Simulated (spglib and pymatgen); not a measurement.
Film: SnS2, P6₃mc (No. 186), a = b = 3.6758 Å, c = 12.3390 Å, α = β = 90.00°, γ = 120.00°.

Substrate: AlN, P6₃mc (No. 186), a = b = 3.1286 Å, c = 5.0170 Å, α = β = 90.00°, γ = 120.00°; face (110).

**Question.** Find a small coincidence cell for low-index faces of SnS2 on AlN (110), and its misfit.

**Answer.** This is not unique; one that fits is lattice matching after Zur and McGill, cells up to 250 Å², about 3 % in length and 1 % in angle, strain as put on the film; geometry alone, chemistry at the interface ignored.

```
film face  film meshes  substrate meshes  area (Å²)  side 1 (Å)  side 2 (Å)  angle (°)  strain 1 (%)  strain 2 (%)
---------  -----------  ----------------  ---------  ----------  ----------  ---------  ------------  ------------
(001)               14                 6      163.1        7.38       22.15       85.6          +0.4          -0.9
(100)             none                 –          –           –           –          –             –             –
(110)             none                 –          –           –           –          –             –             –
(101)             none                 –          –           –           –          –             –             –
```

AlN: The structure is the DFT-relaxed one (GGA, GGA+U or r2SCAN) of Materials Project entry mp-661.

Coordinates from mp-9984 of the Materials Project (computed, not measured). Analysis: spglib and pymatgen, 0.01 Å.
